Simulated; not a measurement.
An input:

Input:
```yaml
crystal:
  lattice:
    - [5.1043008856, 0.0, 0.0]
    - [-2.5521504428, 4.4204542355, 0.0]
    - [0.0, 0.0, 9.4488691962]
  atoms:
    - { symbol: Ti, position: [0.6683044581, 0.6632560554, 0.3810300411] }
    - { symbol: Ti, position: [0.3316955419, 0.3367439446, 0.6189699589] }
    - { symbol: Ti, position: [0.3367439446, 0.0050484027, 0.3810300411] }
    - { symbol: Ti, position: [0.6632560554, 0.9949515973, 0.6189699589] }
    - { symbol: Ti, position: [0.9949515973, 0.3316955419, 0.3810300411] }
    - { symbol: Ti, position: [0.0050484027, 0.6683044581, 0.6189699589] }
    - { symbol: Ti, position: [0.3367439446, 0.3316955419, 0.1189699589] }
    - { symbol: Ti, position: [0.6632560554, 0.6683044581, 0.8810300411] }
    - { symbol: Ti, position: [0.9949515973, 0.6632560554, 0.1189699589] }
    - { symbol: Ti, position: [0.0050484027, 0.3367439446, 0.8810300411] }
    - { symbol: Ti, position: [0.6683044581, 0.0050484027, 0.1189699589] }
    - { symbol: Ti, position: [0.3316955419, 0.9949515973, 0.8810300411] }
    - { symbol: O, position: [0.6666666667, 0.3333333333, 0.25] }
    - { symbol: O, position: [0.3333333333, 0.6666666667, 0.75] }
kpoints:
  mp_grid: { grid: [9, 9, 5] }
hamiltonian:
  xc: r2scan
  pseudopotentials: { paw: { folder: ./paw }, kind: paw }
scf:
  occupations: { method: gaussian, width: 0.05 }
relax:
  f_tol: 0.01
  max_steps: 60
  cell: { stress_tol: 0.015 }
output: { eigenvalues: true }
```

Q: How many symmetry operations and irreducible k-points will the run report?

A: 12 operations, 50 of 405 k-points.

Q: With a cutoff of 500 eV, how many plane waves at Γ?

A: 5435.

It took roughly 6 core-minutes on shared server cores.

Space group P-31c. The workflow started from a Materials Project entry (that database holds measured and hypothetical structures alike); the Crystallography Open Database files this formula in space group No. 163, but the cells were not matched. Its standing as an ambient phase is unchecked. Symmetry was held in the r²SCAN relaxation; its stability against distortions is not shown here. The run is not spin-polarised.

Potentials: the earlier of the program's two PAW sets. The files were generated under PBE; for other functionals the program regenerates the frozen cores, and for LDA and PBEsol the local potential too.

The program is a plane-wave DFT code.
